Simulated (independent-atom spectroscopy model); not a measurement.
**Angle-resolved photoemission from 0.63 nm HfN on GaN**

Calculated: angle-resolved photoelectron peak ratio of a uniform film on a substrate, with effective attenuation lengths from TPP-2M inelastic mean free paths (nominal band gaps) corrected for elastic scattering by the single-scattering albedo, Dirac-Hartree-Slater cross sections, magic-angle geometry in the dipole approximation. Angles are from the surface normal. Film HfN (12.6 g/cm³) on GaN (6.15 g/cm³), photon energy 1253.6 eV, peaks Hf 4d5/2 (film) and Ga 3p3/2 (substrate).

Attenuation lengths: 1.30 nm for the film peak in the film, 1.41 nm for the substrate peak in the film and 1.76 nm in the substrate.

The ratio is R = R∞·[1 − exp(−d/(L_f cos θ))]/exp(−d/(L_s cos θ)), with L_f and L_s the first two lengths and R∞ = 2.543 the ratio of the bulk signals, which holds the third.

| emission angle (°) | film/substrate ratio |
| --- | --- |
| 0 | 1.53 |
| 10 | 1.56 |
| 20 | 1.65 |
| 30 | 1.83 |
| 40 | 2.14 |
| 45 | 2.38 |
| 50 | 2.71 |
| 55 | 3.17 |
